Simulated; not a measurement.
A starting guess for BaZrO3:

```xyz
5
Lattice="4.1913 0.0000 0.0000 0.0000 4.1913 0.0000 0.0000 0.0000 4.1913" Properties=species:S:1:pos:R:3 pbc="T T T"
O      0.0000     2.0957     2.0957
O      2.0957     0.0000     2.0957
O      2.0957     2.0957     0.0000
Ba     0.0000     0.0000     0.0000
Zr     2.0957     2.0957     2.0957
```

Problem. What pressure does PBEsol (plane waves, PAW) find here?

Solution. -1.2 GPa.

Problem. Cell and atoms are relaxed under the start's symmetry. What changes?

Solution. The volume shrinks by 0.7 % and the energy falls by less than 1 meV/atom; space group Pm-3m. Structure at the end of this first relaxation, on a coarse k-mesh:
```xyz
5
Lattice="4.1810 0.0000 0.0000 0.0000 4.1810 0.0000 0.0000 0.0000 4.1810" Properties=species:S:1:pos:R:3 pbc="T T T"
O      0.0000     2.0905     2.0905
O      2.0905     0.0000     2.0905
O      2.0905     2.0905     0.0000
Ba     0.0000     0.0000     0.0000
Zr     2.0905     2.0905     2.0905
```

Symmetry was held in the PBEsol relaxation. The run is not spin-polarised. Scalar-relativistic: spin–orbit coupling is off unless named, which matters more the heavier the elements.

Potentials: the later of the program's two PAW sets.
